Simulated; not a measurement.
A film clamped on a beam works by its effective transverse coefficient e₃₁,f, which adds the part that comes from the free strain along the normal.

AlN serves as the reference. c-oriented films; the sign of axis 3 is chosen so that e₃₃ is positive. Field 20 V/μm.

Methods, by column: e₃₁, e₃₃, C₁₃, C₃₃: LDA, relaxed-ion tensors by finite strain, axis 3 along c; ε₃₃: LDA, linear response at fixed cell.

Started from generated or typed cells, with no claim that the phase is known: 4H-ZnO. Runs started from generated or typed cells of the structure named: AlN. Whether these are the forms stable at ambient conditions was not checked: BaTiO3 (R3m, slightly distorted cubic perovskite). Known as low-temperature phases: BaTiO3 (R3m, slightly distorted cubic perovskite). Spin–orbit coupling is left out unless named.

| crystal | e₃₁ (C/m²) | e₃₃ (C/m²) | C₁₃ (GPa) | C₃₃ (GPa) | ε₃₃ (static) |
|---|---|---|---|---|---|
| AlN (wurtzite), reference | −0.67 | 1.67 | 112 | 370 | 9.53 |
| ZnSnO3 (R3c) | 0.82 | 0.61 | 135 | 266 | 21.2 |
| BaTiO3 (R3m, slightly distorted cubic perovskite) | 3.53 | 4.99 | 60 | 292 | 53.1 |
| 4H-ZnO | −0.61 | 1.19 | 120 | 246 | 10.1 |

Model: e₃₁,f = e₃₁ − e₃₃ C₁₃/C₃₃; d₃₃,f = e₃₃/C₃₃; stress = |e₃₁,f| × field; figure = e₃₁,f²/(ε₀ε₃₃) = e₃₁,f²/(0.008854 ε₃₃) in GPa.

Question: Compute e₃₁,f, d₃₃,f, film stress and harvesting figure for BaTiO3 (R3m, slightly distorted cubic perovskite), showing the steps.

Answer: 
e₃₁,f = 3.53 − 4.99 × 60/292 = 2.505 C/m²; d₃₃,f = 1000 × 4.99/292 = 17 pm/V; film stress: |2.505| × 20 = 50 MPa; harvesting figure: (2.505)²/(0.008854 × 53.1) = 13 GPa.

Question: Put the candidates in order of harvesting figure, highest first.

Answer: The same steps for every row:

| crystal | e₃₁,f (C/m²) | d₃₃,f (pm/V) | film stress (MPa) | harvesting figure (GPa) |
|---|---|---|---|---|
| AlN (wurtzite), reference | −1.176 | 4.5 | 24 | 16 |
| ZnSnO3 (R3c) | 0.510 | 2.3 | 10 | 1.4 |
| BaTiO3 (R3m, slightly distorted cubic perovskite) | 2.505 | 17 | 50 | 13 |
| 4H-ZnO | −1.190 | 4.8 | 24 | 16 |

By harvesting figure (highest first): AlN (16 ×/÷ 1.32) ≈ 4H-ZnO (16 ×/÷ 1.32) ≈ BaTiO3 (R3m, slightly distorted cubic perovskite) (13 ×/÷ 1.51), ZnSnO3 (1.4 ×/÷ 1.6). The ×/÷ follows from allowances picked for this note (e₃₁ 12 %, e₃₃ 12 %, C₁₃ 10 %, C₃₃ 10 %, ε₃₃ 12 %, 12 % for the model), carried to first order in the logarithm and added in quadrature; ≈ joins neighbours closer than their two factors, as logarithms, added in quadrature. 0 of the 3 others clearly beat the reference on this figure.

Single-domain 0 K values; domain walls add much in ferroelectric films. Where several phases of a formula are at hand, those over 0.1 eV/atom above the lowest were not drawn (by r²SCAN where it compared them, else by the largest value; a layered or molecular lowest phase counts only with a dispersion term); other phases could lie lower still. Values belong to the structures named, which need not be the stable ones; other polymorphs differ. The rows are a sample and no shortlist: familiar crystals first, some related and some not, whatever their agreement with measurement; tables with many equal figures were not kept. Limits of the draw: polar uniaxial crystals, |e₃₃| over 0.1 C/m², ε₃₃ under 300; no unfamiliar magnets, and cubic perovskites only if shown or known to be stable. As a rule kept out of such tables: 4f compounds, open-shell compounds run without a Hubbard term, cells found unstable in the tests at hand, cells close to a higher symmetry, and runs set to a pressure or over 12 % in volume from the crystal's fullest run.
